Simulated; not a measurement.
## NiAs-type AcN

Computed with an electronic-structure code (plane waves, PAW, 600 eV cutoff): LDA, scalar-relativistic, no spin polarisation, 10×10×6 k-mesh, Gaussian smearing of 0.05 eV. The datasets are the program's generated set soft_2.

```cif
data_structure
_symmetry_space_group_name_H-M 'P6_3/mmc'
_symmetry_Int_Tables_number 194
_cell_length_a 3.7248
_cell_length_b 3.7248
_cell_length_c 6.5315
_cell_angle_alpha 90.000
_cell_angle_beta 90.000
_cell_angle_gamma 120.000
_cell_volume 78.48
loop_
_atom_site_label
_atom_site_type_symbol
_atom_site_symmetry_multiplicity
_atom_site_Wyckoff_symbol
_atom_site_fract_x
_atom_site_fract_y
_atom_site_fract_z
_atom_site_occupancy
Ac1 Ac 2 a 0.00000 0.00000 0.00000 1
N1 N 2 c 0.33333 0.66667 0.25000 1
```

The cell came from substitution into a structure type; whether the compound takes it is for experiment to say.

The cell above was scaled in volume, and shape and atoms were relaxed at each volume within its symmetry. Energies are counted from the cell above.

Cell and atoms are those of this level's equilibrium.

```json
{"V (Å³/atom)": "18.835", "ΔE (meV/atom)": "11.09", "P from the stress (GPa)": "4.76"}
{"V (Å³/atom)": "19.227", "ΔE (meV/atom)": "2.59", "P from the stress (GPa)": "2.23"}
{"V (Å³/atom)": "19.620", "ΔE (meV/atom)": "0.00", "P from the stress (GPa)": "-0.08"}
{"V (Å³/atom)": "20.012", "ΔE (meV/atom)": "2.78", "P from the stress (GPa)": "-2.16"}
{"V (Å³/atom)": "20.404", "ΔE (meV/atom)": "10.41", "P from the stress (GPa)": "-4.05"}
```

Question: Do the energies and the pressures agree? Compare −ΔE/ΔV between neighbouring points (1 meV/Å³ = 0.1602 GPa) with the mean of their pressures.

Answer: 
```json
{"interval (Å³/atom)": "18.83 to 19.23", "−ΔE/ΔV (GPa)": "3.5", "mean P (GPa)": "3.5"}
{"interval (Å³/atom)": "19.23 to 19.62", "−ΔE/ΔV (GPa)": "1.1", "mean P (GPa)": "1.1"}
{"interval (Å³/atom)": "19.62 to 20.01", "−ΔE/ΔV (GPa)": "-1.1", "mean P (GPa)": "-1.1"}
{"interval (Å³/atom)": "20.01 to 20.40", "−ΔE/ΔV (GPa)": "-3.1", "mean P (GPa)": "-3.1"}
```
They differ by 0.02 GPa at most.

Question: What do the two routes give for V0, B0 and B0′?

Answer: A third-order Birch–Murnaghan fit of the energies: V0 = 19.61 Å³/atom, B0 = 110 GPa, B0′ = 3.9. A polynomial of P in ln V, with B = −dP/d ln V at P = 0: V0 = 19.61 Å³/atom, B0 = 110 GPa, B0′ = 3.9.

B0·V0 = 109.7 GPa × 19.61 Å³ = 13.42 eV/atom sets the scale: near the minimum ΔE ≈ ½ B0 V0 x², with x = V/V0 − 1, and a pressure of 1.1 GPa squeezes the volume by about 1 %. At the ends of the curve: x = −3.9 % predicts 10.4 meV/atom and the run gives 11.1; x = +4.1 % predicts 11.1 meV/atom and the run gives 10.4. The curve is steeper than the parabola on the compressed side and flatter on the expanded side: the bulk modulus rises with pressure.

No spin–orbit coupling, a notable omission for heavy elements. The run is a metal.

Wall times with 4 atoms in the input, where recorded: LDA single point, 24 s; LDA fixed-volume relaxation (4 runs), 29 to 31 s each. They ran on 4 threads (processor not recorded). This isn't a like-for-like benchmark. The program was a development build.
